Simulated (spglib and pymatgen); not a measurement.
# SrClF in P4/nmm

```cif
data_Cl2F2Sr2
_chemical_formula_sum 'Sr2 Cl2 F2'
_space_group_name_H-M_alt 'P4/nmm :1'
_space_group_IT_number 129
_space_group_name_Hall 'P 4ab 2ab -1ab'
_cell_length_a 4.12963
_cell_length_b 4.12963
_cell_length_c 6.97661
_cell_angle_alpha 90.000
_cell_angle_beta 90.000
_cell_angle_gamma 90.000
loop_
_space_group_symop_operation_xyz
  'x, y, z'
  '-y+1/2, x+1/2, z'
  '-x, -y, z'
  'y+1/2, -x+1/2, z'
  'x+1/2, -y+1/2, -z'
  '-y, -x, -z'
  '-x+1/2, y+1/2, -z'
  'y, x, -z'
  '-x+1/2, -y+1/2, -z'
  'y, -x, -z'
  'x+1/2, y+1/2, -z'
  '-y, x, -z'
  '-x, y, z'
  'y+1/2, x+1/2, z'
  'x, -y, z'
  '-y+1/2, -x+1/2, z'
loop_
_atom_site_label
_atom_site_type_symbol
_atom_site_symmetry_multiplicity
_atom_site_Wyckoff_symbol
_atom_site_fract_x
_atom_site_fract_y
_atom_site_fract_z
_atom_site_occupancy
Sr1 Sr 2 c 0.50000 0.00000 0.20050 1
Cl1 Cl 2 c 0.00000 0.50000 0.35510 1
F1 F 2 a 0.00000 0.00000 0.00000 1
```

**Question.** Describe the stacking of atomic layers parallel to (100) and the surface mesh of an ideal cut.

**Answer.** Surface mesh 4.130 Å × 6.977 Å, angle 90.0°, area 28.81 Å². The stacking repeats (up to a lateral shift) every 4.130 Å. Layers (atoms within 0.1 Å grouped), per mesh:

```csv
layer,height (Å),atoms,gap to next (Å)
1,0.00,Cl F Sr,2.06
2,2.06,Cl F Sr,2.06
```

Coordinates from mp-22957 of the Materials Project (computed, not measured). Worked out with spglib and pymatgen to 0.01 Å.
